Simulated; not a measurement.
LiTl (CsCl type), relaxed with PBE (plane waves, PAW): a = b = c = 3.500 Å, α = β = γ = 90.00°.

- ΔH_f (eV/atom) = -0.22
- B₀ by P(V) fit (GPa) = 26.6

Task: The same phase is relaxed and computed with r²SCAN in the same code. What are the cell and these values now?

Result: a = b = c = 3.453 Å, α = β = γ = 90.00°.

- ΔH_f (eV/atom): -0.24
- B₀ by P(V) fit (GPa): 30.9

Standing as an ambient phase not checked: LiTl, CsCl type. All cells were relaxed under the symmetry of their starts (and spin orders); stability against distortions was not tested throughout. Spin–orbit coupling is left out wherever it is not named.

Potentials: the later of the program's two PAW sets.

The program is a plane-wave DFT code.

Formation energies count from the lowest solids of the elements computed at the same level, not from gases.
